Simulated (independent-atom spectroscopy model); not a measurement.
## RbSrCO₃F: X-ray fluorescence

Material: RbSrCO₃F, density 3.439 g/cm³ (from a DFT-relaxed cell). Calculated with the Sherman equation for a thick sample under monochromatic light: primary fluorescence only, ideal detector. Only a fixed set of main lines is modelled (Kα, Kβ; from Sc Lℓ, Lη, Lα, Lβ1-4,6,15, Lγ1-3; from Gd Mα and Mβ, which are rough), and Siegbahn partners within 80 eV are merged at their weighted mean. Lines under 1 keV or 0.3 % are left out.

Conditions: 40 keV photons, incidence 45°, take-off 45° from the surface.

| energy (keV) | assignment | relative intensity | depth (μm) |
| --- | --- | --- | --- |
| 13.375 | Rb Kα1,2 | 78.9 | 79 |
| 14.142 | Sr Kα1,2 | 100.0 | 88 |
| 14.958 | Rb Kβ1,3 | 15.3 | 98 |
| 15.185 | Rb Kβ2 | 1.8 | 100 |
| 15.832 | Sr Kβ1,3 | 7.3 | 41 |
| 16.085 | Sr Kβ2 | 0.98 | 42 |

The depth is the 1/e sampling depth of each line in this geometry.

Question: How do the shares of the listed intensity compare with the atomic fractions?

Answer: Sr: 53.0 % of the intensity, 14.3 % of the atoms; Rb: 47.0 % of the intensity, 14.3 % of the atoms. Excitation, fluorescence yield and absorption in the matrix differ from line to line. No peak is listed for C, O, F (not excited, outside the range or under the cut).
